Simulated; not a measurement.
Input:

PbS:
```
PbS
1.0
    2.09678    -6.11508     0.00000
    2.09678     6.11508     0.00000
    0.00000     0.00000     4.29559
Pb S
2 2
Direct
  0.86688   0.13312   0.75000
  0.13312   0.86688   0.25000
  0.64553   0.35447   0.75000
  0.35447   0.64553   0.25000
```

This is the PBE-relaxed structure. Tensor components refer to the Cartesian frame of this cell.

Q: All from PBE (plane waves, PAW), unless another level is named. Give the band gap.

A: 1.15 eV (indirect).

Q: Give the formation energy from the elements (no fitted shifts).

A: -0.51 eV/atom.

Q: Give the smallest direct gap on the standard path.

A: 1.20 eV.

Q: What about the weight of the conduction-edge state by species (Voronoi cells)?

A: Pb 76 %, S 24 %.

Q: Next, the weight of the valence-edge state by species (Voronoi cells)?

A: S 73 %, Pb 27 %.

Q: Predict the valence-band maximum.

A: on the T–Y line, 23 % of the way from T (k = -0.500, 0.500, 0.383).

Space group Cmcm. The first step of the workflow began from a Materials Project structure, measured or hypothetical; the Crystallography Open Database copy checked does not list it. It is not the phase usual at ambient conditions (space group No. 225). Symmetry was held in the PBE relaxation; whether a distortion lowers the energy is not shown. A crystal of weakly bound layers computed without a dispersion correction: the cell and the soft elastic constants depend strongly on that. The references are the lowest solids computed at this level, not always the standard phases. Spin–orbit coupling is left out wherever it is not named.

Potentials: the later of the program's two PAW sets.
